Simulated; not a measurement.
A starting guess for Pb:

```yaml
crystal:
  lattice:
    - [0.00000, 2.47500, 2.47500]
    - [2.47500, 0.00000, 2.47500]
    - [2.47500, 2.47500, 0.00000]
  atoms:
    - { symbol: Pb, position: [0.00000, 0.00000, 0.00000] }
```

**Question.** What pressure does plane-wave PAW r²SCAN find here?

**Answer.** 1.1 GPa.

**Question.** Cell and atoms are relaxed under the start's symmetry. What changes?

**Answer.** The volume grows by 2.3 % and the energy changes by -2 meV/atom; space group Fm-3m. Structure at the end of this first relaxation, on a coarse k-mesh:
```yaml
crystal:
  lattice:
    - [0.00000, 2.49412, 2.49412]
    - [2.49412, 0.00000, 2.49412]
    - [2.49412, 2.49412, 0.00000]
  atoms:
    - { symbol: Pb, position: [0.00000, 0.00000, 0.00000] }
```

The cell was relaxed with r²SCAN under the symmetry of its start. Scalar-relativistic: spin–orbit coupling is off unless named, which matters more the heavier the elements.

Potentials: the later of the program's two PAW sets.
